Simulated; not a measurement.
NiO (rock salt, space group No. 225) under volume change, HSE06 in a plane-wave PAW code, shape and atoms relaxed at each volume.

| V (Å³/atom) | E − E(relaxed) (meV/atom) | P (GPa) | gap on the k-mesh (eV) |
|---|---|---|---|
| 8.278 | 57.7 | 24.55 | 4.75 |
| 8.551 | 24.2 | 15.00 | 4.71 |
| 8.824 | ? | ? | ? |
| 9.097 | 0.0 | 0.01 | 4.51 |
| 9.370 | ? | ? | ? |
| 9.643 | 19.4 | -10.82 | 4.11 |
| 9.916 | 41.5 | -15.06 | 3.93 |

Question: What belongs in the gaps?

Answer: 
- 9.370, E − E(relaxed) (meV/atom): 5.1
- 9.370, P (GPa): -5.85
- 9.370, gap on the k-mesh (eV): 4.31
- 8.824, E − E(relaxed) (meV/atom): 5.8
- 8.824, P (GPa): 6.90
- 8.824, gap on the k-mesh (eV): 4.66

Question: What does a third-order Birch–Murnaghan fit give for V₀, B₀ and B′?

Answer: V₀ = 9.10 Å³/atom, B₀ = 211 GPa, B′ = 4.4.

Question: How does the gap respond to pressure near equilibrium?

Answer: It widens under pressure, from 4.51 eV at 0.01 GPa to 4.66 eV at 6.90 GPa, and narrows to 4.31 eV at -5.85 GPa (for the gap sampled on this mesh). The response isn't linear: it is steeper on expansion and flattens on stronger compression, so one pressure coefficient doesn't describe the whole range.

Space group Fm-3m (rock salt). Symmetry was held in the HSE06 relaxation, as lowered by the spin order. The final state is antiferromagnetic, chosen from 3 collinear starts compared on coarse meshes with r²SCAN (ties went to the first, and starts can fall back to one state), not a proven ground state. Textbook magnetic order: antiferromagnetic. Other orbital occupations within this spin state were not tried.

Potentials: the later of the program's two PAW sets.
